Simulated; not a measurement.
Input:

Starting cell, FeCo (CsCl type):

```xyz
2
Lattice="2.8387 0.0000 0.0000 0.0000 2.8387 0.0000 0.0000 0.0000 2.8387" Properties=species:S:1:pos:R:3 pbc="T T T"
Fe     0.0000     0.0000     0.0000
Co     1.4193     1.4193     1.4193
```

In this cell atom 1 (Fe, nearest neighbour Co at 2.458 Å; its periodic images, 2.8 Å or more away, move with it) is moved by s along Cartesian z, unit vector (0.000, 0.000, 1.000); all other atoms and the cell stay fixed.

All values below come from r2SCAN (plane waves to 500 eV, PAW, scalar-relativistic). k mesh 13×13×13 (Γ-centred), Fermi-Dirac smearing 0.05 eV. The energy includes the smearing's −TS. With partly filled bands, energies and forces of such displacements shift with the k mesh and the smearing. On this mesh the relaxed cell isn't quite at rest: it carries a pressure of 0.1 GPa (compression positive) at the zero of the scan. FeCo was relaxed with its symmetry unable to fall. Relaxed FeCo ends ferromagnetic. Other magnetic orders were not checked, so this need not be the ground state. The zero of ΔE is the undisplaced structure.

The scan covers s from -0.490 to 0.490 Å in 11 points.

### Question
Is this a single well or a double well?

### Answer
A single well with its minimum at or next to zero displacement.

### Question
Is the energy the same for equal positive and negative displacements?

### Answer
Even: the same for both signs. With its periodic images moving along, the atom's site symmetry in this cell is m-3m.

### Question
What is the force constant k = d²E/ds² of this move at s = 0?

### Answer
8.28 eV/Å².

(A displaced cell: forces are minus the slopes of the energy, force constants its curvatures, and phonons follow from these.)
